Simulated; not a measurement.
The relaxed structure here is a generated cell of ZrGe: the first start was made by placing the elements on the sites of a structure type, and the end was not matched to a known phase here, so it may be hypothetical.

One stationary structure of ZrGe. Level of theory: r2SCAN (plane waves to 500 eV, PAW, scalar-relativistic).

```cif
data_Ge2Zr2
_chemical_formula_sum 'Ge2 Zr2'
_space_group_name_H-M_alt 'P 1'
_space_group_IT_number 1
_cell_length_a 3.82459
_cell_length_b 3.82459
_cell_length_c 6.78186
_cell_angle_alpha 90.000
_cell_angle_beta 90.000
_cell_angle_gamma 120.000
loop_
_space_group_symop_operation_xyz
  'x, y, z'
loop_
_atom_site_label
_atom_site_type_symbol
_atom_site_fract_x
_atom_site_fract_y
_atom_site_fract_z
_atom_site_occupancy
Ge1 Ge 0.66667 0.33333 0.25000 1
Ge2 Ge 0.33333 0.66667 0.75000 1
Zr1 Zr 0.00000 0.00000 0.50000 1
Zr2 Zr 0.00000 0.00000 0.00000 1
```

Problem. Determine the symmetry and give the standard cell with its independent sites.

Solution. Space group P6₃/mmc (No. 194); a = 3.8246 Å, b = 3.8246 Å, c = 6.7819 Å, α = 90.00°, β = 90.00°, γ = 120.00°

```csv
atom,site,symmetry,x,y,z
Ge,2d,-6m2,0.6667,0.3333,0.2500
Zr,2a,-3m.,0.0000,0.0000,0.0000
```

This is the NiAs type.

Problem. Give the shortest distances between elements (the closest pairs, up to four, under 3.6 Å).

Solution. Ge–Zr 2.78 Å; Zr–Zr 3.39 Å.

The volume per atom comes out as 21.48 Å³, the band gap is zero (metallic) and the density of states at the Fermi level comes out as about 0.22 states/eV/atom (0.05 eV Fermi–Dirac broadening, 14×14×7 k-mesh).

No spin polarisation in the result.

The run could not lose the symmetry of its start; a randomly shaken copy of 8 atoms returns to this structure.
